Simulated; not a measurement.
Li$_{2}$S (anti-fluorite, space group No. 225) at seven volumes, the unnamed program at the HSE06 level (PAW), scaled uniformly. One row is withheld.

```json
[
 {"V (Å³/atom)": "13.842", "P (GPa)": "4.87", "gap on the k-mesh (eV)": "4.25"},
 {"V (Å³/atom)": "14.299", "P (GPa)": "3.00", "gap on the k-mesh (eV)": "4.28"},
 {"V (Å³/atom)": "14.755", "P (GPa)": "?", "gap on the k-mesh (eV)": "?"},
 {"V (Å³/atom)": "15.211", "P (GPa)": "0.00", "gap on the k-mesh (eV)": "4.33"},
 {"V (Å³/atom)": "15.668", "P (GPa)": "-1.20", "gap on the k-mesh (eV)": "4.35"},
 {"V (Å³/atom)": "16.124", "P (GPa)": "-2.24", "gap on the k-mesh (eV)": "4.36"},
 {"V (Å³/atom)": "16.580", "P (GPa)": "-3.14", "gap on the k-mesh (eV)": "4.37"}
]
```

Problem. Fit the shown pressures and predict the withheld one.

Solution. P = (3/2)B₀(x^(7/2) − x^(5/2))[1 + (3/4)(B′ − 4)(x − 1)] with x = (V₀/V)^(2/3). Least squares on the six rows gives V₀ = 15.212 Å³/atom, B₀ = 43.0 GPa, B′ = 3.86. At V = 14.755, x = 1.0205 and P = 1.39 GPa. The run itself gave 1.39 GPa.

Problem. Do the same for the gap.

Solution. A parabola in y = ln(V/V₀) gives E_g = 4.33 + (0.7)y + (-2)y² eV; at y = -0.0305 that is 4.31 eV. The run gave 4.31 eV.

Space group Fm-3m (anti-fluorite). Symmetry was held in the HSE06 relaxation.

Potentials: the later of the program's two PAW sets.
